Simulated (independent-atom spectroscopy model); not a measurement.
Calculated thin-foil intensities (RBEB ionisation, xraylib yields and rates) for an ideal detector. Only a fixed set of main lines is modelled (Kα, Kβ; from Sc Lℓ, Lη, Lα, Lβ1-4,6,15, Lγ1-3; from Gd Mα and Mβ, which are rough), and Siegbahn partners within 80 eV are merged at their weighted mean. Lines under 0.5 % are left out. Conditions: 120 keV beam, spectrum up to 40 keV.

**Question.** Every element of the compound shows at least one peak. Which elements are present, and in what ratio?

```
energy (keV)  relative intensity
       0.884                 4.2
       0.907                 1.5
       1.012                75.2
       1.035                29.3
       1.041                36.2
       1.107                 3.9
       1.120                 4.7
       1.155                 1.8
       1.282               100.0
       1.317                42.3
       1.384                 5.9
       1.740                21.7
       1.836                0.60
       8.631                63.6
       9.572                 8.7
      10.532                72.8
      11.724                10.6
```

In this model the signal per atom, relative to the largest, is 1.00 for the peak at 1.012, 0.721 for the peak at 1.041, 0.997 for the peak at 1.282, 0.865 for the peak at 1.740.

**Answer.** Na₂Zn₃SiAs₄. Assignments: 0.884 Zn Lℓ, 0.907 Zn Lη, 1.012 Zn Lα1,2, 1.035 Zn Lβ1, 1.041 Na Kα1,2, 1.107 Zn Lβ3,4, 1.120 As Lℓ, 1.155 As Lη, 1.282 As Lα1,2, 1.317 As Lβ1, 1.384 As Lβ3,4, 1.740 Si Kα1,2, 1.836 Si Kβ1,3, 8.631 Zn Kα1,2, 9.572 Zn Kβ1,3, 10.532 As Kα1,2, 11.724 As Kβ1,3. Intensity over signal per atom gives Zn 75.2/1.00 ≈ 75, Na 36.2/0.721 ≈ 50, As 100.0/0.997 ≈ 100, Si 21.7/0.865 ≈ 25, in the ratio 3 : 2 : 4 : 1.
